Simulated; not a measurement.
Data:

KBr (rock salt, space group No. 225), a = b = c = 6.6088 Å, α = β = γ = 90.00°; the cell used has 2 atoms.

This is the r²SCAN-relaxed structure.

**Question.** All from DFT-r²SCAN with PAW potentials, unless another level is named. Give the static dielectric constant ε0 (ions relaxed, cell fixed).

**Answer.** 4.81.

**Question.** Predict the Bader charges.

**Answer.** K +0.84, Br -0.84 e.

**Question.** And the electronic dielectric constant ε∞ (DFPT)?

**Answer.** 2.44.

**Question.** Next, the Born charges (a third of the trace)?

**Answer.** K +1.11, Br -1.11 e.

Space group Fm-3m (rock salt). The cell was relaxed with r²SCAN under the symmetry of its start; phonons on a q-mesh show no instability. Scalar-relativistic: spin–orbit coupling is off unless named, which matters more the heavier the elements.

Potentials: the later of the program's two PAW sets.
